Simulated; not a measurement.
YB:
```xyz
2
Lattice="0.0000 2.6833 2.6833 2.6833 0.0000 2.6833 2.6833 2.6833 0.0000" Properties=species:S:1:pos:R:3 pbc="T T T"
B      0.0000     0.0000     0.0000
Y      2.6833     2.6833     2.6833
```

Relaxed with r²SCAN. Special points in fractions of this cell's reciprocal vectors: Γ (0.000, 0.000, 0.000); X (0.500, 0.000, 0.500); U (0.625, 0.250, 0.625); K (0.375, 0.375, 0.750); L (0.500, 0.500, 0.500); W (0.500, 0.250, 0.750).

Question: List the band energies nearest the Fermi level at these points for plane-wave PAW r²SCAN with spin–orbit coupling.

Answer: In eV from the Fermi level; about four levels below and three above (degenerate sets whole), none deeper than 8.9 eV; points with the same levels are listed once.

```tsv
k	below	above
Γ	-7.79 -7.79	2.68 2.68 2.73 2.73 2.73 2.73
X	-6.10 -6.10 -0.86 -0.86	0.49 0.49 1.51 1.51
U	-1.09 -1.09 -0.82 -0.82	0.46 0.46 3.12 3.12
L	-0.46 -0.46 -0.45 -0.45	5.79 5.79 5.80 5.80
W	-0.64 -0.64 -0.50 -0.50	4.72 4.72 4.73 4.73
```

Space group Fm-3m (rock salt). The cell is a constructed one: a structure type filled with these elements; neither database checked (COD, Materials Project) lists it. Its standing as an ambient phase is unchecked. Symmetry was held in the r²SCAN relaxation. At this level the phase is mechanically unstable. The run is not spin-polarised.

Potentials: the earlier of the program's two PAW sets. The files were generated under PBE; for other functionals the program regenerates the frozen cores, and for LDA and PBEsol the local potential too.
